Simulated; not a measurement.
Unnamed-code input:

Unnamed-code input:
```yaml
crystal:
  lattice:
    - [-2.615, 2.615, 2.615]
    - [2.615, -2.615, 2.615]
    - [2.615, 2.615, -2.615]
  atoms:
    - { symbol: K, position: [0.0, 0.0, 0.0] }
kpoints:
  mp_grid: { grid: [9, 9, 9] }
basis: { xc_grid: 2 }
hamiltonian:
  xc: pbesol
  pseudopotentials: { paw: { folder: ./paw }, kind: paw }
scf:
  occupations: { method: gaussian, width: 0.1 }
relax:
  f_tol: 0.02
  max_steps: 150
  cell: {}
output: { eigenvalues: true }
```

Output (shortened):

```
Relaxation: its limit of steps is 150 (relax.max_steps)
Pseudopotentials: kind: paw
Pseudopotential: K, paw, valence charge 9
Functional definition: PBEsol
Crystal: 1 atoms, lattice volume = 71.528 Å³
Basis set: ecut = 420 eV, 1433 PW (Γ), exchange–correlation on 64×64×64 points (8 copies of the dense FFT grid, shifted against one another)
Bands: 9, of which v1, the nominal top of the filled ones, is band 5 counted from 1 (4 counted from 0)
Symmetry: 48 space group operations
Space group: Im-3m (ITA 229), of the structure as read, at distance tolerance 4.2e-5 Å
k-points: 35 of 729
PAW frozen core: K, regenerated for the run's functional, and the local potential with it
Initial density: superposition of atomic densities (chi_scale 0.1, normalization cell)
Initial wavefunctions: pseudopotential atomic-orbital guess
Eigensolver: davidson
Functional: x = pbesol(κ = 0.804, μ = 0.12345679012345678), c = pbesol(β = 0.046)
SCF iter   1: F=—  HF=-1516.042578 eV  |F-HF|=—  |Δ(HF+E_count)|=         —  Δρ=4.18e-3  dr2=2.51e-2  ethr=3.10e-3  ⟨swp⟩=5.1  Hψ=2273  notcnv=0
all-band conjugate gradients solve this SCF's bands
preconditioner: auto → none
SCF iter   2: F=—  HF=-1516.033686 eV  |F-HF|=—  |Δ(HF+E_count)|=   8.89e-3  Δρ=1.28e-3  dr2=2.39e-3  ethr=2.79e-4  ⟨swp⟩=3.0  Hψ=863  notcnv=0  defer=9
SCF iter   3: F=—  HF=-1516.033714 eV  |F-HF|=—  |Δ(HF+E_count)|=   2.81e-5  Δρ=4.59e-4  dr2=2.51e-4  ethr=2.66e-5  ⟨swp⟩=1.0  Hψ=304  notcnv=0  defer=11
SCF iter   4: F=—  HF=-1516.033782 eV  |F-HF|=—  |Δ(HF+E_count)|=   6.83e-5  Δρ=5.51e-5  dr2=1.28e-6  ethr=2.79e-6  ⟨swp⟩=2.0  Hψ=427  notcnv=0  defer=11
SCF iter   5: F=—  HF=-1516.033782 eV  |F-HF|=—  |Δ(HF+E_count)|=   2.74e-7  Δρ=1.07e-5  dr2=6.21e-8  ethr=1.11e-9  ⟨swp⟩=7.1  Hψ=1950  notcnv=0
SCF iter   6: F=-1516.033782 eV  HF=-1516.033782 eV  |F-HF|=5.03e-10  |Δ(HF+E_count)|=   2.72e-8  Δρ=1.56e-6  dr2=8.61e-10  ethr=6.90e-10  ⟨swp⟩=2.0  Hψ=1036  notcnv=0
SCF 1 converged in 6 iterations: F = -1516.033782 eV  dr2 = 8.61e-10
relax step   1: F+E_penalty+E_count = -1516.03378168 eV  Δ(F+E_penalty+E_count) = +0.000e0 eV  max|allowed force component| = 0.000e0 eV/Å  Δτ_max = 0.0000 Å  P = -0.037 GPa  Ω = 71.528 Å³  (6 SCF iters, dr2 threshold 1.00e-7 eV, accepted)
Crystal: 1 atoms, lattice volume = 71.528 Å³
Initial density: handed on by an earlier stage of this run
Initial wavefunctions: pseudopotential atomic-orbital guess (no wavefunctions were taken with the density)
iter 1 solved again at ethr=2.28e-7 eV; its pass at ethr=3.10e-3 eV (dr2=2.06e-5 eV) is discarded
SCF iter   1: F=—  HF=-1516.033781 eV  |F-HF|=—  |Δ(HF+E_count)|=         —  Δρ=1.74e-6  dr2=9.94e-10  ethr=2.28e-7  ⟨swp⟩=3.4  Hψ=3276  notcnv=0
preconditioner: auto → none
SCF iter   2: F=—  HF=-1516.033782 eV  |F-HF|=—  |Δ(HF+E_count)|=   4.91e-7  Δρ=6.17e-7  dr2=7.29e-11  ethr=1.10e-11  ⟨swp⟩=2.5  Hψ=513  notcnv=0
SCF iter   3: F=-1516.033782 eV  HF=-1516.033782 eV  |F-HF|=1.82e-12  |Δ(HF+E_count)|=  2.73e-12  Δρ=1.86e-7  dr2=6.13e-12  ethr=1.00e-12  ⟨swp⟩=5.9  Hψ=1552  notcnv=0
SCF 2 converged in 3 iterations: F = -1516.033782 eV  dr2 = 6.13e-12
relax step   2: F+E_penalty+E_count = -1516.03378168 eV  Δ(F+E_penalty+E_count) = -2.069e-10 eV  max|allowed force component| = 0.000e0 eV/Å  Δτ_max = 0.0000 Å  P = -0.037 GPa  Ω = 71.528 Å³  stress off target by 3.75e-2 GPa  SCF on the basis re-selected at this cell (its energy is not comparable with the rows above)  (3 SCF iters)
basis re-selected at this cell: Δ(F+E_penalty+E_count) = -2.069e-10 eV, ΔP = +0.000 GPa vs the last step
SCF converged after 3 iterations
Stability not checked (too_few_readings)
Free energy (F): -1516.033782 eV
Harris-Foulkes:  -1516.033782 eV  (|F-HF|=1.82e-12)
Internal energy: -1516.030514 eV  (E = F + TS)
E sigma→0 (E₀):  -1516.032148 eV
Entropy (-TS):   -0.003267 eV (-3.267 meV/atom)
Fermi energy:    1.827644 eV
--- Per-component energies (eV) ---
  E_band       = -141.473690
  E_kinetic    = 252.553114
  E_local      = -749.196216  (includes V_loc(G=0)·N_el)
  E_nonlocal   = 13.938718
  E_hartree    = 266.640514
  E_xc         = -132.168926
  E_vxc        = -162.094385  (∫ρ·V_xc dr)
  E_paw        = -762.102790  (= ΣΔE_a)
  E_vpaw       = -29.955964  (= ΣTr[D̂ρ^β])
  E_aug_tail   = -0.000004  (compensation charges beyond the density's cutoff)
  E_ewald      = -405.802810
  E_core_change = 0.107885  (= ΣΔE_core)
  E_smearing   = -0.003267  (= −TS)
  E_closure    = 0.000000  (closes the sum)
  Σ components = -1516.033782   (vs F -1516.033782, Δ=0.00e0)
  [band-id]    e_kinetic+e_local+e_nonlocal+2·e_hartree+e_vxc+e_vpaw+e_augmentation_tail = -141.473709   (vs E_band -141.473690, Δ=-1.94e-5)
--- Forces (eV/Å), atoms counted from 1 ---
  atom   1  K      0.00000000     0.00000000     0.00000000
  max |Σ_I F_I| component: 0.0 eV/Å
--- Stress (GPa, compression-positive) ---
       -0.037453       0.000000       0.000000
        0.000000      -0.037453       0.000000
        0.000000       0.000000      -0.037453
  P = ⅓ Tr σ = -0.0375 GPa (-0.375 kbar)
  The stress holds the Pulay correction. Without it, at fixed plane waves, as pw.x and ABINIT print it: P = -0.0376 GPa
  The stress includes an estimate of the error left by incomplete SCF convergence (largest component  0.0000 GPa; it does not cover the PAW one-centre terms).
--- Band table (eV; the first three rows and the last of 35) ---
  k-point 0: bands = ["-30.1522", "-13.6628", "-13.6628", "-13.6628", "-0.3742", "6.1382", "6.1382", "6.1382", "7.0623"]
  k-point 1: bands = ["-30.1517", "-13.6718", "-13.6658", "-13.6628", "-0.2175", "5.8843", "5.9451", "6.2631", "6.8472"]
  k-point 2: bands = ["-30.1503", "-13.6944", "-13.6733", "-13.6628", "0.2395", "5.0310", "5.5555", "6.6312", "6.8545"]
  k-point 34: bands = ["-30.1439", "-13.7171", "-13.7156", "-13.7156", "3.3017", "3.5479", "5.3357", "5.3410", "5.3410"]
  band table: 9 of 9 bands, residual norms ≤ 1.0e-3 eV
--- Relaxed structure (1 steps of the walk, 1 accepted, 1 SCFs on fresh bases) ---
  F+E_penalty+E_count = -1516.03378168 eV   max|allowed force component| = 0.000e0 eV/Å   (the final SCF, on the basis selected at the relaxed cell)
to start a new deck from the relaxed geometry:
  cell:  # Å, volume = 71.5278 Å³
    - [-2.615, 2.615, 2.615]
    - [2.615, -2.615, 2.615]
    - [2.615, 2.615, -2.615]
  atoms:
    - { symbol: K, position: [0.0, 0.0, 0.0] }
```

Cost: roughly 4 core-seconds on shared cores.

Symmetry was held in the PBEsol relaxation. The cell never moved: its starting pressure of -0.037 GPa was already within the stress tolerance of 0.05 GPa. Potassium is so soft that even this small stress matters, so the printed cell is the starting one and not PBEsol's exact minimum, which lies at a slightly smaller volume.

Potentials: the earlier of the program's two PAW sets. The files were generated under PBE; for other functionals the program regenerates the frozen cores, and for LDA and PBEsol the local potential too.

The unnamed code is a plane-wave DFT program.
